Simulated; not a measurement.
PS:
```yaml
crystal:
  lattice:
    - [3.47629, 0.00000, 0.00000]
    - [0.00000, 4.20900, 0.00000]
    - [0.00000, 0.00000, 41.00000]
  atoms:
    - { symbol: P, position: [0.00000, 0.93159, 0.53642] }
    - { symbol: P, position: [0.50000, 0.56841, 0.53642] }
    - { symbol: P, position: [0.00000, 0.06841, 0.46358] }
    - { symbol: P, position: [0.50000, 0.43159, 0.46358] }
    - { symbol: S, position: [0.00000, 0.99326, 0.58753] }
    - { symbol: S, position: [0.50000, 0.50674, 0.58753] }
    - { symbol: S, position: [0.00000, 0.00674, 0.41247] }
    - { symbol: S, position: [0.50000, 0.49326, 0.41247] }
```
The layer is periodic in x and y and isolated along z.

Relaxed with r²SCAN+D4.

All from r²SCAN+D4 in a plane-wave PAW code, unless another level is named. Give the electronic character.

metallic.

Give the work function.

4.46 eV.

Space group Pmna (capped phosphorene-type). The layer was typed in or built on a layer type; whether it exists free-standing was not checked. The r²SCAN+D4 relaxation kept the symmetry of its start; its stability against distortions is not shown here.

Potentials: the later of the program's two PAW sets.
